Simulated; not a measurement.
**Property card for LaCuO$_{2}$**

LaCuO2:
Space group R-3m, hexagonal axes (No. 166); a = 3.866 Å, b = 3.866 Å, c = 17.033 Å, α = 90.00°, β = 90.00°, γ = 120.00°

```csv
atom,site,symmetry,x,y,z
La,3b,-3m,0.0000,0.0000,0.5000
Cu,3a,-3m,0.0000,0.0000,0.0000
O,6c,3m,0.0000,0.0000,0.1065
```
(The calculation used a cell of 4 atoms; values per cell refer to that cell.)

Space group R-3m (No. 166); conventional cell a = b = 3.8657 Å, c = 17.0334 Å, α = β = 90.00°, γ = 120.00°.

Method: PBE in a plane-wave PAW code. Geometry: relaxed at this level of theory. Other levels are named where they apply.

**Cell and energy**

```
Item                                                          Result
-----------------------------------------------------  -------------
Volume per atom                                             18.37 Å³
Density                                                   5.30 g/cm³
Formation energy from the elements (no fitted shifts)  -2.30 eV/atom
```

**Electronic structure**

```
Property                                                Result
-----------------------  -------------------------------------
Band gap                 2.49 eV (smallest direct gap 2.51 eV)
Valence-band maximum                                      at T
Conduction-band minimum            at L (3 equivalent valleys)
Electron effective mass   0.42, 1.3, 1.7 mₑ (principal values)
```

**Mechanics**

```
Item                                   Value
----------------------------------  --------
Bulk modulus (Birch–Murnaghan fit)  98.8 GPa
Pressure derivative B′                   4.4
```

The workflow started from a Materials Project entry (that database holds measured and hypothetical structures alike); the Crystallography Open Database files this formula in space group No. 166, but the cells were not matched. Its standing as an ambient phase is unchecked. The PBE relaxation kept the symmetry of its start; its stability against distortions is not shown here. No spin polarisation was allowed. No Hubbard U is applied. The references are the lowest solids computed at this level, not always the standard phases (solids in place of the gases). Scalar-relativistic: spin–orbit coupling is off unless named, which matters more the heavier the elements.

Potentials: the later of the program's two PAW sets.
